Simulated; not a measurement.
Input file for the program:

Input:
```yaml
crystal:
  lattice:
    - [7.290925, 0.0, 0.0]
    - [0.0, 7.290925, 0.0]
    - [0.0, 0.0, 28.0]
  periodic: [true, true, false]
  atoms:
    - { symbol: Bi, position: [0.7928932, 0.5, 0.5194143] }
    - { symbol: Bi, position: [0.2071068, 0.5, 0.5194143] }
    - { symbol: Bi, position: [0.5, 0.7928932, 0.4805857] }
    - { symbol: Bi, position: [0.5, 0.2071068, 0.4805857] }
kpoints:
  mp_grid: { grid: [6, 6, 1] }
hamiltonian:
  xc: r2scan
  dispersion: d4
  pseudopotentials: { kind: paw }
scf:
  occupations: { method: gaussian, width: 0.1 }
relax:
  f_tol: 0.02
  max_steps: 150
  cell: {}
output:
  eigenvalues: true
```

Output (shortened):

```
Pseudopotential: Bi, paw, valence charge 15
Functional definition: r2SCAN
Crystal: 4 atoms, lattice volume = 1488.412 Å³
Basis set: ecut = 500 eV, 37759 PW (Γ), exchange–correlation on 216×216×864 points (64 copies of the dense FFT grid, shifted against one another)
Bands: 36, of which v1, the nominal top of the filled ones, is band 30 counted from 1 (29 counted from 0)
Symmetry: 8 space group operations
Space group: P-4m2 (ITA 115), of the structure as read, at distance tolerance 1.1e-4 Å
k-points: 10 of 36
SCF 1 converged in 8 iterations: F = -49641.471179 eV  dr2 = 1.28e-8
relax step   1: F+E_penalty+E_count = -49641.47117863 eV  Δ(F+E_penalty+E_count) = +0.000e0 eV  max|allowed force component| = 1.086e0 eV/Å  Δτ_max = 0.0000 Å  P = -1.616 N/m  Ω = 1488.412 Å³  fix = [c, alpha, beta]  reactions: c  0.000 N/m  (8 SCF iters, dr2 …
Crystal: 4 atoms, lattice volume = 1391.740 Å³
Basis set: ecut = 500 eV, 35331 PW (Γ), exchange–correlation on 216×216×864 points (64 copies of the dense FFT grid, shifted against one another)
the search or the solves at the SCF's close seem to have found levels that the self-consistency loop had missed (the run counts 1) …
SCF 2 converged in 8 iterations: F = -49642.123801 eV  dr2 = 8.86e-8
relax step   2: F+E_penalty+E_count = -49642.12380070 eV  Δ(F+E_penalty+E_count) = -6.526e-1 eV  max|allowed force component| = 2.744e-1 eV/Å  Δτ_max = 0.1738 Å  P = -0.995 N/m  Ω = 1391.740 Å³  energy of the carried Pulay correction = +1.517e-3 eV  fix = [c, …
Crystal: 4 atoms, lattice volume = 1326.662 Å³
Basis set: ecut = 500 eV, 33727 PW (Γ), exchange–correlation on 216×216×864 points (64 copies of the dense FFT grid, shifted against one another)
SCF 3 converged in 8 iterations: F = -49642.385417 eV  dr2 = 1.93e-7
relax step   3: F+E_penalty+E_count = -49642.38541655 eV  Δ(F+E_penalty+E_count) = -2.616e-1 eV  max|allowed force component| = 2.487e-1 eV/Å  Δτ_max = 0.1915 Å  P = -1.287 N/m  Ω = 1326.662 Å³  energy of the carried Pulay correction = +2.597e-3 eV  fix = [c, …
Crystal: 4 atoms, lattice volume = 1192.203 Å³
Basis set: ecut = 500 eV, 30275 PW (Γ), exchange–correlation on 216×216×864 points (64 copies of the dense FFT grid, shifted against one another)
SCF 4 converged in 9 iterations: F = -49642.620076 eV  dr2 = 6.30e-8
relax step   4: F+E_penalty+E_count = -49642.62007584 eV  Δ(F+E_penalty+E_count) = -2.347e-1 eV  max|allowed force component| = 1.194e-1 eV/Å  Δτ_max = 0.1237 Å  P = -0.185 N/m  Ω = 1192.203 Å³  energy of the carried Pulay correction = +4.994e-3 eV  fix = [c, …
Crystal: 4 atoms, lattice volume = 1160.281 Å³
Basis set: ecut = 500 eV, 29547 PW (Γ), exchange–correlation on 216×216×864 points (64 copies of the dense FFT grid, shifted against one another)
SCF 5 converged in 8 iterations: F = -49642.629053 eV  dr2 = 3.37e-7
relax step   5: F+E_penalty+E_count = -49642.62905268 eV  Δ(F+E_penalty+E_count) = -8.977e-3 eV  max|allowed force component| = 2.815e-1 eV/Å  Δτ_max = 0.0438 Å  P = -0.092 N/m  Ω = 1160.281 Å³  energy of the carried Pulay correction = +5.600e-3 eV  fix = [c, …
Crystal: 4 atoms, lattice volume = 1136.434 Å³
Basis set: ecut = 500 eV, 28859 PW (Γ), exchange–correlation on 216×216×864 points (64 copies of the dense FFT grid, shifted against one another)
SCF 6 converged in 8 iterations: F = -49642.670114 eV  dr2 = 6.91e-8
relax step   6: F+E_penalty+E_count = -49642.67011409 eV  Δ(F+E_penalty+E_count) = -4.106e-2 eV  max|allowed force component| = 8.875e-1 eV/Å  Δτ_max = 0.0350 Å  P = +0.125 N/m  Ω = 1136.434 Å³  energy of the carried Pulay correction = +6.061e-3 eV  fix = [c, …
Crystal: 4 atoms, lattice volume = 1071.976 Å³
Basis set: ecut = 500 eV, 27199 PW (Γ), exchange–correlation on 216×216×864 points (64 copies of the dense FFT grid, shifted against one another)
SCF 7 converged in 8 iterations: F = -49642.508281 eV  dr2 = 1.50e-7
relax step   7: F+E_penalty+E_count = -49642.50828108 eV  Δ(F+E_penalty+E_count) = +1.618e-1 eV  max|allowed force component| = 8.512e-1 eV/Å  Δτ_max = 0.1933 Å  P = +1.791 N/m  Ω = 1071.976 Å³  energy of the carried Pulay correction = +7.353e-3 eV  fix = [c, …
Crystal: 4 atoms, lattice volume = 1174.066 Å³
Basis set: ecut = 500 eV, 29867 PW (Γ), exchange–correlation on 216×216×864 points (64 copies of the dense FFT grid, shifted against one another)
SCF 8 converged in 11 iterations: F = -49642.893199 eV  dr2 = 9.07e-12
relax step   8: F+E_penalty+E_count = -49642.89319855 eV  Δ(F+E_penalty+E_count) = -2.231e-1 eV  max|allowed force component| = 4.829e-1 eV/Å  Δτ_max = 0.0967 Å  P = +0.025 N/m  Ω = 1174.066 Å³  energy of the carried Pulay correction = +5.337e-3 eV  fix = [c, …
Crystal: 4 atoms, lattice volume = 1205.675 Å³
Basis set: ecut = 500 eV, 30491 PW (Γ), exchange–correlation on 216×216×864 points (64 copies of the dense FFT grid, shifted against one another)
SCF 9 converged in 9 iterations: F = -49642.937218 eV  dr2 = 5.50e-8
relax step   9: F+E_penalty+E_count = -49642.93721781 eV  Δ(F+E_penalty+E_count) = -4.402e-2 eV  max|allowed force component| = 3.849e-1 eV/Å  Δτ_max = 0.0969 Å  P = +0.678 N/m  Ω = 1205.675 Å³  energy of the carried Pulay correction = +4.743e-3 eV  fix = [c, …
Crystal: 4 atoms, lattice volume = 1291.234 Å³
Basis set: ecut = 500 eV, 32815 PW (Γ), exchange–correlation on 216×216×864 points (64 copies of the dense FFT grid, shifted against one another)
SCF 10 converged in 7 iterations: F = -49642.972415 eV  dr2 = 2.78e-8
relax step  10: F+E_penalty+E_count = -49642.97241509 eV  Δ(F+E_penalty+E_count) = -3.520e-2 eV  max|allowed force component| = 4.559e-2 eV/Å  Δτ_max = 0.0299 Å  P = +0.007 N/m  Ω = 1291.234 Å³  energy of the carried Pulay correction = +3.206e-3 eV  fix = [c, …
Crystal: 4 atoms, lattice volume = 1276.870 Å³
Basis set: ecut = 500 eV, 32407 PW (Γ), exchange–correlation on 216×216×864 points (64 copies of the dense FFT grid, shifted against one another)
SCF 11 converged in 6 iterations: F = -49642.973796 eV  dr2 = 3.86e-8
relax step  11: F+E_penalty+E_count = -49642.97379582 eV  Δ(F+E_penalty+E_count) = -1.381e-3 eV  max|allowed force component| = 5.715e-3 eV/Å  Δτ_max = 0.0115 Å  P = -0.010 N/m  Ω = 1276.870 Å³  energy of the carried Pulay correction = +3.457e-3 eV  fix = [c, …
Crystal: 4 atoms, lattice volume = 1276.870 Å³
Basis set: ecut = 500 eV, 32407 PW (Γ), exchange–correlation on 200×200×864 points (64 copies of the dense FFT grid, shifted against one another)
SCF 12 converged in 6 iterations: F = -49642.971858 eV  dr2 = 1.87e-11
relax step  12: F+E_penalty+E_count = -49642.97185841 eV  Δ(F+E_penalty+E_count) = +1.937e-3 eV  max|allowed force component| = 5.751e-3 eV/Å  Δτ_max = 0.0000 Å  P = -0.016 N/m  Ω = 1276.870 Å³  fix = [c, alpha, beta]  reactions: c  0.000 N/m  stress off …
SCF converged after 6 iterations
Free energy (F): -49642.971858 eV
Harris-Foulkes:  -49642.971858 eV  (|F-HF|=1.38e-10)
Internal energy: -49642.971858 eV  (E = F + TS)
E sigma→0 (E₀):  -49642.971858 eV
Fermi energy:    -3.845973 eV
--- Per-component energies (eV) ---
  E_band       = -1288.294958
  E_kinetic    = 1203.669035
  E_local      = -49765.750559  (includes V_loc(G=0)·N_el)
  E_nonlocal   = 2242.874367
  E_hartree    = 23396.315398
  E_xc         = -558.707828
  E_vxc        = -621.769126  (∫ρ·V_xc dr)
  E_paw        = -42756.335409  (= ΣΔE_a)
  E_vpaw       = -1185.152246  (= ΣTr[D̂ρ^β])
  E_aug_tail   = -0.001100  (compensation charges beyond the density's cutoff)
  E_vtau       = 45.204218  (kinetic-family band-sum trace: ∫τ·v_τ [+ j·A + Jᵃ·Aᵃ] dr)
  E_ewald      = 16591.634107
  E_disp       = -0.172058  (pairwise vdW)
  E_core_change = 3.502189  (= ΣΔE_core)
  E_smearing   =  0.000000  (= −TS)
  E_closure    =  0.000000  (closes the sum)
  Σ components = -49642.971858   (vs F -49642.971858, Δ=0.00e0)
--- Forces (eV/Å), atoms counted from 1 ---
  atom   1  Bi    -0.00408649     0.00000000    -0.00575113
  atom   2  Bi     0.00408649     0.00000000    -0.00575113
  atom   3  Bi     0.00000000    -0.00408649     0.00575113
  atom   4  Bi     0.00000000     0.00408649     0.00575113
  max |Σ_I F_I| component: 2.78e-17 eV/Å
--- 2D stress c σ (N/m, compression-positive) ---
       -0.015861       0.000000       0.000000
        0.000000      -0.015861       0.000000
        0.000000       0.000000       0.000000
  P = ½ c Tr σ = -0.0159 N/m
--- Band table (eV; the first three rows and the last of 10) ---
  k-point 0: bands = ["-27.7770", "-27.6400", "-27.6332", "-27.6332", "-27.6149", "-27.6120", "-27.3999", "-27.3999", "-27.3988", "-27.3440", "-27.3390", "-27.3390", "-27.3221", "-27.3171", "-27.3171", "-27.3081", "-27.3045", "-27.2084", "-27.2084", …
  k-point 1: bands = ["-27.7749", "-27.6370", "-27.6337", "-27.6321", "-27.6124", "-27.6109", "-27.4005", "-27.3991", "-27.3979", "-27.3458", "-27.3404", "-27.3389", "-27.3236", "-27.3180", "-27.3165", "-27.3088", "-27.3042", "-27.2138", "-27.2089", …
  k-point 2: bands = ["-27.7708", "-27.6358", "-27.6314", "-27.6298", "-27.6132", "-27.5999", "-27.4011", "-27.3975", "-27.3965", "-27.3545", "-27.3397", "-27.3384", "-27.3265", "-27.3193", "-27.3156", "-27.3102", "-27.3037", "-27.2247", "-27.2093", …
  k-point 9: bands = ["-27.7599", "-27.6318", "-27.6318", "-27.6155", "-27.6059", "-27.5856", "-27.3981", "-27.3981", "-27.3926", "-27.3600", "-27.3600", "-27.3338", "-27.3318", "-27.3173", "-27.3173", "-27.3162", "-27.3025", "-27.2295", "-27.2295", …
  ° read free of the cell's end (the report's vacuum.weakly_bound_levels)
--- Relaxed structure (11 steps of the walk, 10 accepted, 1 SCFs on fresh bases) ---
  F+E_penalty+E_count = -49642.97185841 eV   max|allowed force component| = 5.751e-3 eV/Å   (the final SCF, on the basis selected at the relaxed cell)
  cell:  # Å, volume = 1276.8702 Å³
    - [6.752962876245025, 0.0, -8.515070863012183e-80]
    - [0.0, 6.752962876245025, 5.897381736122122e-97]
    - [-3.2701198292993154e-79, 2.2648249517231275e-96, 28.0]
  atoms:
    - { symbol: Bi, position: [0.7226709758755313, 0.5, 0.5373456705155341] }
    - { symbol: Bi, position: [0.27732902412446864, 0.5, 0.5373456705155341] }
    - { symbol: Bi, position: [0.5, 0.7226709758755313, 0.4626543294844659] }
    - { symbol: Bi, position: [0.5, 0.27732902412446864, 0.4626543294844659] }
```

Cost: roughly 40 core-minutes on shared cores.

The start is a hypothetical buckled square-octagon layer. It did not keep its bonding: the relaxation drew each square of four atoms together into a Bi₄ tetrahedron and stretched the bonds between the squares, so the result is an array of Bi₄ units and no longer the square-octagon net. Symmetry was held in the r²SCAN+D4 relaxation; its stability against distortions is not shown here. Scalar-relativistic: spin–orbit coupling is off unless named, which matters more the heavier the elements.

Potentials: the later of the program's two PAW sets.

The program is a plane-wave DFT code.
